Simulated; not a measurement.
Input file for the program:

Input:
```yaml
crystal:
  lattice:
    - [0.0, 1.9900366904, 1.9900366904]
    - [1.9900366904, 0.0, 1.9900366904]
    - [1.9900366904, 1.9900366904, 0.0]
  atoms:
    - { symbol: Al, position: [0.0, 0.0, 0.0] }
kpoints:
  mp_grid: { grid: [18, 18, 18] }
basis: { xc_grid: 2 }
hamiltonian:
  xc: lda
  pseudopotentials: { paw: { folder: ./paw }, kind: paw }
scf:
  occupations: { method: gaussian, width: 0.1 }
relax:
  f_tol: 0.002
  max_steps: 60
  cell: { stress_tol: 0.015 }
output: { eigenvalues: true }
```

Output (shortened):

```
Pseudopotential: Al, paw, valence charge 3
Functional definition: SPW92
Crystal: 1 atoms, lattice volume = 15.762 Å³
Basis set: ecut = 420 eV, 331 PW (Γ), exchange–correlation on 40×40×40 points (8 copies of the dense FFT grid, shifted against one another)
Bands: 6, of which v1, the nominal top of the filled ones, is band 2 counted from 1 (1 counted from 0)
Symmetry: 48 space group operations
Space group: Fm-3m (ITA 225), of the structure as read, at distance tolerance 2.5e-5 Å
k-points: 195 of 5832
SCF iter   1: F=—  HF=-512.931941 eV  |F-HF|=—  |Δ(HF+E_count)|=         —  Δρ=2.15e-2  dr2=7.45e-2  ethr=3.10e-3  ⟨swp⟩=4.4  Hψ=10147  notcnv=0
preconditioner: auto → none
SCF iter   2: F=—  HF=-512.888673 eV  |F-HF|=—  |Δ(HF+E_count)|=   4.33e-2  Δρ=1.02e-2  dr2=1.68e-2  ethr=2.48e-3  ⟨swp⟩=1.0  Hψ=2730  notcnv=0
SCF iter   3: F=—  HF=-512.875892 eV  |F-HF|=—  |Δ(HF+E_count)|=   1.28e-2  Δρ=1.67e-4  dr2=3.84e-6  ethr=5.59e-4  ⟨swp⟩=1.1  Hψ=1087  notcnv=0  defer=12
SCF iter   4: F=—  HF=-512.875892 eV  |F-HF|=—  |Δ(HF+E_count)|=   1.49e-8  Δρ=1.29e-5  dr2=1.40e-8  ethr=3.33e-9  ⟨swp⟩=7.1  Hψ=6846  notcnv=0
SCF iter   5: F=-512.875892 eV  HF=-512.875892 eV  |F-HF|=2.40e-11  |Δ(HF+E_count)|=   1.20e-8  Δρ=7.15e-7  dr2=6.46e-11  ethr=4.67e-10  ⟨swp⟩=1.1  Hψ=3029  notcnv=0
SCF 1 converged in 5 iterations: F = -512.875892 eV  dr2 = 6.46e-11
relax step   1: F+E_penalty+E_count = -512.87589161 eV  Δ(F+E_penalty+E_count) = +0.000e0 eV  max|allowed force component| = 0.000e0 eV/Å  Δτ_max = 0.0000 Å  P = +0.200 GPa  Ω = 15.762 Å³  (5 SCF iters, dr2 threshold 1.00e-7 eV, accepted)
Crystal: 1 atoms, lattice volume = 15.800 Å³
iter 1 solved again at ethr=2.26e-8 eV; its pass at ethr=3.10e-3 eV (dr2=6.79e-7 eV) is discarded
SCF iter   1: F=—  HF=-512.875910 eV  |F-HF|=—  |Δ(HF+E_count)|=         —  Δρ=6.94e-5  dr2=7.35e-7  ethr=2.26e-8  ⟨swp⟩=2.3  Hψ=11106  notcnv=0
preconditioner: auto → none
SCF iter   2: F=—  HF=-512.875909 eV  |F-HF|=—  |Δ(HF+E_count)|=   7.49e-7  Δρ=3.35e-5  dr2=1.69e-7  ethr=2.26e-8  ⟨swp⟩=1.0  Hψ=1170  notcnv=0
SCF iter   3: F=-512.875909 eV  HF=-512.875909 eV  |F-HF|=5.91e-12  |Δ(HF+E_count)|=   2.35e-7  Δρ=4.45e-7  dr2=2.16e-11  ethr=3.33e-9  ⟨swp⟩=3.0  Hψ=2399  notcnv=0
SCF 2 converged in 3 iterations: F = -512.875909 eV  dr2 = 2.16e-11
relax step   2: F+E_penalty+E_count = -512.87590924 eV  Δ(F+E_penalty+E_count) = -1.763e-5 eV  max|allowed force component| = 0.000e0 eV/Å  Δτ_max = 0.0000 Å  P = +0.003 GPa  Ω = 15.800 Å³  energy of the carried Pulay correction = -6.094e-6 eV  (3 SCF iters, …
Crystal: 1 atoms, lattice volume = 15.800 Å³
iter 1 solved again at ethr=3.20e-9 eV; its pass at ethr=3.10e-3 eV (dr2=9.59e-8 eV) is discarded
SCF iter   1: F=—  HF=-512.875915 eV  |F-HF|=—  |Δ(HF+E_count)|=         —  Δρ=1.24e-6  dr2=3.95e-11  ethr=3.20e-9  ⟨swp⟩=3.2  Hψ=14075  notcnv=0
preconditioner: auto → none
SCF iter   2: F=—  HF=-512.875915 eV  |F-HF|=—  |Δ(HF+E_count)|=  2.54e-11  Δρ=6.25e-7  dr2=9.95e-12  ethr=1.32e-12  ⟨swp⟩=1.5  Hψ=1281  notcnv=0
SCF iter   3: F=-512.875915 eV  HF=-512.875915 eV  |F-HF|=1.14e-13  |Δ(HF+E_count)|=  3.31e-11  Δρ=2.90e-9  dr2=7.98e-16  ethr=1.00e-12  ⟨swp⟩=2.3  Hψ=3904  notcnv=0
SCF 3 converged in 3 iterations: F = -512.875915 eV  dr2 = 7.98e-16
relax step   3: F+E_penalty+E_count = -512.87591462 eV  Δ(F+E_penalty+E_count) = -5.390e-6 eV  max|allowed force component| = 0.000e0 eV/Å  Δτ_max = 0.0000 Å  P = +0.004 GPa  Ω = 15.800 Å³  stress off target by 3.64e-3 GPa  SCF on the basis re-selected at …
basis re-selected at this cell: Δ(F+E_penalty+E_count) = -5.390e-6 eV, ΔP = +0.001 GPa vs the last step
SCF converged after 3 iterations
Stability not checked: this state was not tested for a lower state beside it, because too few of the mixer's solves of this state at the end of the SCF gave a …
Free energy (F): -512.875915 eV
Harris-Foulkes:  -512.875915 eV  (|F-HF|=1.14e-13)
Internal energy: -512.872930 eV  (E = F + TS)
E sigma→0 (E₀):  -512.874423 eV
Entropy (-TS):   -0.002984 eV (-2.984 meV/atom)
Fermi energy:    8.173141 eV
--- Per-component energies (eV) ---
  E_band       = 10.976567
  E_kinetic    = 23.222801
  E_local      = 10.558470  (includes V_loc(G=0)·N_el)
  E_nonlocal   = 10.733376
  E_hartree    = 0.103831
  E_xc         = -37.699171
  E_vxc        = -29.871406  (∫ρ·V_xc dr)
  E_paw        = -445.262363  (= ΣΔE_a)
  E_vpaw       = -3.874332  (= ΣTr[D̂ρ^β])
  E_aug_tail   = -0.000005  (compensation charges beyond the density's cutoff)
  E_ewald      = -74.585587
  E_core_change = 0.055717  (= ΣΔE_core)
  E_smearing   = -0.002984  (= −TS)
  E_closure    = 0.000000  (closes the sum)
  Σ components = -512.875915   (vs F -512.875915, Δ=0.00e0)
  [band-id]    e_kinetic+e_local+e_nonlocal+2·e_hartree+e_vxc+e_vpaw+e_augmentation_tail = 10.976567   (vs E_band 10.976567, Δ=2.87e-8)
--- Forces (eV/Å), atoms counted from 1 ---
  atom   1  Al     0.00000000     0.00000000     0.00000000
  max |Σ_I F_I| component: 0.0 eV/Å
--- Stress (GPa, compression-positive) ---
        0.003643       0.000000       0.000000
        0.000000       0.003643       0.000000
        0.000000       0.000000       0.003643
  P = ⅓ Tr σ = 0.0036 GPa (0.036 kbar)
--- Band table (eV; the first three rows and the last of 195) ---
  k-point 0: bands = ["-3.2126", "20.8859", "20.8859", "20.8859", "22.6527", "22.6527"]
  k-point 1: bands = ["-3.1265", "19.4320", "20.6142", "20.6142", "23.0553", "23.0553"]
  k-point 2: bands = ["-2.8685", "17.2047", "20.1357", "20.1357", "23.2898", "23.8959"]
  k-point 194: bands = ["6.8588", "7.8001", "8.1510", "9.6317", "22.8880", "24.3389"]
--- Relaxed structure (2 steps of the walk, 2 accepted, 1 SCFs on fresh bases) ---
  F+E_penalty+E_count = -512.87591462 eV   max|allowed force component| = 0.000e0 eV/Å   (the final SCF, on the basis selected at the relaxed cell)
  cell:  # Å, volume = 15.7996 Å³
    - [0.0, 1.9916163295969251, 1.9916163295969251]
    - [1.9916163295969251, 0.0, 1.9916163295969251]
    - [1.9916163295969251, 1.9916163295969251, 0.0]
  atoms:
    - { symbol: Al, position: [0.0, 0.0, 0.0] }
```

Cost: roughly 3 core-seconds on shared cores.

Symmetry was held in the LDA relaxation.

Potentials: the earlier of the program's two PAW sets. The files were generated under PBE; for other functionals the program regenerates the frozen cores, and for LDA and PBEsol the local potential too.

The program is a plane-wave DFT code.
